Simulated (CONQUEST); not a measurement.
Consider a self-consistent single point of Si (Fd-3m, 8 atoms in the cell; from Materials Project mp-149, changed as shown).

```
CELL_PARAMETERS angstrom
      5.64808     0.00000     0.00000
      0.00000     5.64808     0.00000
      0.00000     0.00000     5.64808
ATOMIC_POSITIONS crystal
  Si 0.25000 0.75000 0.25000
  Si 0.00000 0.00000 0.50000
  Si 0.25000 0.25000 0.75000
  Si 0.00000 0.50000 0.00000
  Si 0.75000 0.75000 0.75000
  Si 0.50000 0.00000 0.00000
  Si 0.75000 0.25000 0.25000
  Si 0.50000 0.50000 0.50000
```

All values come from this method and carry its errors: LDA (PW92), numerical atomic orbitals double-zeta with polarisation (the shipped basis), PseudoDojo norm-conserving potentials made for LDA run with CONQUEST 1.3.

CONQUEST settings:

- basis: DZP
- Diag.MPMeshX, Y, Z: 6 6 6
- potentials: PseudoDojo norm-conserving LDA
- Grid.GridCutoff: 70 Ha
- DM.SolutionMethod: diagon
- Diag.kT: 0.001837 Ha
- Diag.GammaCentred: true
- minE.SCTolerance: 1.0e-06
- SC.MaxIters: 100
- SC.LinearMixingFactor: 0.5
- SC.KerkerPreCondition: true
- SC.KerkerFactor: 0.1 1/bohr
- AtomMove.TypeOfRun: static

Question: Estimate, at this level of theory: gap on the k-point mesh and pressure.

Answer: The run gave:

- Gap on the k-point mesh = 0.62 eV
- Pressure = -8.86 GPa

Gaps are taken between levels on the mesh.

For comparison: a first run was changed to give this one (lattice scaled by 1.02), and from it to this one the free energy goes up by 58.5 meV/atom, the pressure goes from -5.10 to -8.86 GPa and the gap on the mesh goes from 0.536 to 0.620 eV.

The program uses no crystal symmetry, so grid and mesh can part values that symmetry would make equal. The atom-centred basis is finite, which shifts total energies, pressures and gaps against plane waves. The structure comes from a collection of computed structures, made at another level of theory; the collection holds predicted forms beside known ones. Its lattice was then scaled.

Cost on one core: very roughly 60 core-seconds.
